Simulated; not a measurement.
HfCo2:
```
CELL_PARAMETERS angstrom
      0.00000     3.44501     3.44501
      3.44501     0.00000     3.44501
      3.44501     3.44501     0.00000
ATOMIC_POSITIONS crystal
  Hf 0.50000 0.50000 0.50000
  Hf 0.75000 0.75000 0.75000
  Co 0.12500 0.12500 0.12500
  Co 0.62500 0.12500 0.12500
  Co 0.12500 0.12500 0.62500
  Co 0.12500 0.62500 0.12500
```
The run is spin-polarised; directions of the spins, atom by atom: ↓ ↓ ↑ ↑ ↑ ↑.

Relaxed with r²SCAN. Special points in fractions of this cell's reciprocal vectors: Γ (0.000, 0.000, 0.000); X (0.500, 0.000, 0.500); U (0.625, 0.250, 0.625); K (0.375, 0.375, 0.750); L (0.500, 0.500, 0.500); W (0.500, 0.250, 0.750).

**Question.** List the band energies nearest the Fermi level at these points for plane-wave PAW r²SCAN.

**Answer.** In eV from the Fermi level; about four levels below and three above (degenerate sets whole), none deeper than 8.9 eV; points with the same levels are listed once.

```
k                                  below                above
---  -----------------------------------  -------------------
Γ ↑  -0.75 -0.75 -0.75 -0.66 -0.66 -0.66  0.78 1.25 1.25 1.25
X ↑              -1.64 -1.64 -1.02 -1.02  0.93 0.93 1.38 1.38
U ↑        -2.04 -2.04 -1.52 -1.06 -0.58       0.58 1.07 1.22
L ↑        -2.17 -2.17 -1.71 -1.71 -0.66       0.18 0.18 0.49
W ↑              -1.69 -1.69 -0.93 -0.93  1.00 1.00 1.10 1.10
Γ ↓  -0.68 -0.68 -0.68 -0.03 -0.03 -0.03       0.38 0.42 0.42
X ↓              -1.59 -1.59 -0.35 -0.35  0.36 0.36 0.60 0.60
U ↓              -1.42 -1.14 -0.55 -0.46       0.59 0.65 0.66
L ↓        -1.40 -1.40 -0.48 -0.48 -0.09       0.44 0.52 0.52
W ↓              -1.30 -1.30 -0.60 -0.60  0.68 0.68 0.76 0.76
```

Space group Fd-3m (cubic Laves (MgCu2 type)). The workflow started from an entry of the Crystallography Open Database (COD). Its standing as an ambient phase is unchecked. The r²SCAN relaxation kept the symmetry of its start, which this spin order leaves whole; whether a distortion lowers the energy is not shown. The final state is ferrimagnetic, chosen from 2 collinear starts compared on coarse meshes (ties went to the first, and starts can fall back to one state), not a proven ground state. Real HfCo2 is a paramagnet without ordered moments, so the moments and the spin splitting of these bands belong to the r²SCAN solution, not to the measured material. Other orbital occupations within this spin state were not tried. Scalar-relativistic: spin–orbit coupling is off unless named, which matters more the heavier the elements.

Potentials: the later of the program's two PAW sets.
